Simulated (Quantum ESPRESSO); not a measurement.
**Band energies of NaMgF3**

```xyz
10
Lattice="1.4862 -4.9515 0.0000 1.4862 4.9515 0.0000 0.0000 0.0000 7.2911" Properties=species:S:1:pos:R:3 pbc="T T T"
F      1.4862    -1.2664     6.8672
F      1.4862     1.2664     0.4240
F      1.4862     1.2664     3.2216
F      1.4862    -1.2664     4.0695
F      1.4862     4.2379     1.8228
F      1.4862    -4.2379     5.4684
Na     1.4862    -2.4173     1.8228
Na     1.4862     2.4173     5.4684
Mg     0.0000     0.0000     0.0000
Mg     0.0000     0.0000     3.6456
```

norm-conserving PBEsol (Quantum ESPRESSO, 88 Ry, without SOC); path ΓXSRAZΓYX1A1TY,ZT; energies in eV from the valence-band maximum.

```
k (1/Å)  point  band 36  band 37  band 38  band 39  band 40  band 41  band 42  band 43
-------  -----  -------  -------  -------  -------  -------  -------  -------  -------
0.00         Γ    -0.39    -0.36    -0.24    -0.12     0.00     6.95    10.34    10.52
0.58              -0.58    -0.50    -0.38    -0.22    -0.18     8.88    11.37    11.62
1.15         X    -0.81    -0.67    -0.58    -0.29    -0.28    12.25    12.31    12.55
1.15         S    -0.74    -0.64    -0.58    -0.31    -0.27    11.92    12.02    12.57
1.58         R    -0.77    -0.63    -0.63    -0.10    -0.10    12.02    12.02    12.67
1.58         A    -0.81    -0.67    -0.67    -0.11    -0.11    12.33    12.33    12.62
2.24              -0.76    -0.34    -0.34    -0.09    -0.09     9.26     9.26    13.34
2.74         Z    -0.52    -0.22    -0.22    -0.21    -0.21     8.08     8.08    12.36
3.17         Γ    -0.39    -0.36    -0.24    -0.12     0.00     6.95    10.34    10.52
3.59              -0.39    -0.28    -0.28    -0.14    -0.07     8.05    10.19    10.83
3.80         Y    -0.39    -0.30    -0.23    -0.15    -0.08     9.06     9.16    11.14
4.12              -0.40    -0.37    -0.31    -0.26    -0.15     9.62     9.62    11.63
4.76        X1    -0.81    -0.67    -0.58    -0.29    -0.28    12.25    12.31    12.55
5.19        A1    -0.81    -0.67    -0.67    -0.11    -0.11    12.33    12.33    12.62
5.33              -0.82    -0.61    -0.61    -0.13    -0.13    12.03    12.03    12.21
5.88              -0.78    -0.30    -0.30    -0.19    -0.19    10.04    10.04    10.43
6.15         T    -0.62    -0.25    -0.25    -0.24    -0.24     9.70     9.70    10.11
6.30              -0.39    -0.31    -0.27    -0.20    -0.19     9.45     9.46    10.35
6.59         Y    -0.39    -0.30    -0.23    -0.15    -0.08     9.06     9.16    11.14
6.59         Z    -0.52    -0.22    -0.22    -0.21    -0.21     8.08     8.08    12.36
6.71              -0.56    -0.23    -0.23    -0.22    -0.22     8.17     8.17    12.18
7.22         T    -0.62    -0.25    -0.25    -0.24    -0.24     9.70     9.70    10.11
```

The PBEsol gap is direct, 6.95 eV at Γ.

Geometry of the Materials Project entry, not relaxed at this level.

The structure is a Materials Project entry; no match was found in the copy of COD used, and its stability was not checked.

Letters of k points follow the standard setting of the lattice, whose axes may be ordered differently from the printed cell.
